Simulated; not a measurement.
NbP (NbAs type, space group I4_1md)

```
CELL_PARAMETERS angstrom
     -1.67354     1.67354     5.71338
      1.67354    -1.67354     5.71338
      1.67354     1.67354    -5.71338
ATOMIC_POSITIONS crystal
  Nb 0.99928 0.99928 0.00000
  Nb 0.74928 0.24928 0.50000
  P  0.41672 0.41672 0.00000
  P  0.16672 0.66672 0.50000
```

Two-dimensional scan of atom 1 (Nb, nearest neighbour P at 2.542 Å; its periodic images, 3.3 Å or more away, move with it): u runs along (1.000, 0.000, 0.000), v along (0.000, 1.000, 0.000) (Cartesian). Cell and other atoms are fixed.

The numbers are results of PBE (plane waves to 420 eV, PAW, scalar-relativistic), not measurements. k mesh 16×16×16 (Γ-centred), Fermi-Dirac smearing 0.05 eV. Energies are smeared free energies. With partly filled bands, energies and forces of such displacements shift with the k mesh and the smearing. At this level the bands of NbP touch or barely overlap. NbP is run without spin polarisation. NbP was placed on the NbAs prototype; in this space group it isn't among the measured cells at hand, so whether it has been observed is unchecked. NbP was relaxed with its symmetry unable to fall. The zero of ΔE is the undisplaced structure. Axes are in Å.

```
ΔE (meV/cell)  u = -0.380  u = -0.190  u = 0.000  u = 0.190  u = 0.380
-------------  ----------  ----------  ---------  ---------  ---------
v = -0.380           2278           …        886          …       2278
v = -0.190           1359           …        213          …       1359
v = 0.000               …         262          0        262          …
v = 0.190            1359           …        213          …       1359
v = 0.380            2278           …        886          …       2278
```

**Question.** Complete the blanks.

**Answer.** 
- v = -0.380, u = -0.190: 1236
- v = -0.380, u = 0.190: 1236
- v = -0.190, u = -0.190: 499
- v = -0.190, u = 0.190: 499
- v = 0.000, u = -0.380: 1059
- v = 0.000, u = 0.380: 1059
- v = 0.190, u = -0.190: 499
- v = 0.190, u = 0.190: 499
- v = 0.380, u = -0.190: 1236
- v = 0.380, u = 0.190: 1236

(A displaced cell: forces are minus the slopes of the energy, force constants its curvatures, and phonons follow from these.)
